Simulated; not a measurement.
CoPt$_{3}$ (Cu3Au type, Pm-3m) at seven volumes, PBEsol in a plane-wave PAW code, scaled uniformly. One row is withheld.

```
V (Å³/atom)  P (GPa)
-----------  -------
12.794         31.75
13.216         19.22
13.638          8.75
14.059          0.00
14.481             ?
14.903        -13.24
15.325        -18.21
```

Problem. Fit the shown pressures and predict the withheld one.

Solution. P = (3/2)B₀(x^(7/2) − x^(5/2))[1 + (3/4)(B′ − 4)(x − 1)] with x = (V₀/V)^(2/3). Least squares on the six rows gives V₀ = 14.061 Å³/atom, B₀ = 264 GPa, B′ = 5.13. At V = 14.481, x = 0.9806 and P = -7.21 GPa. The run itself gave -7.25 GPa.

The PBEsol relaxation kept the symmetry of its start. Magnetic state: ferromagnetic, chosen from 4 collinear starts compared on coarse meshes (ties went to the first, and starts can fall back to one state), not a proven ground state. Scalar-relativistic: spin–orbit coupling is off unless named, which matters more the heavier the elements.

Potentials: the later of the program's two PAW sets.
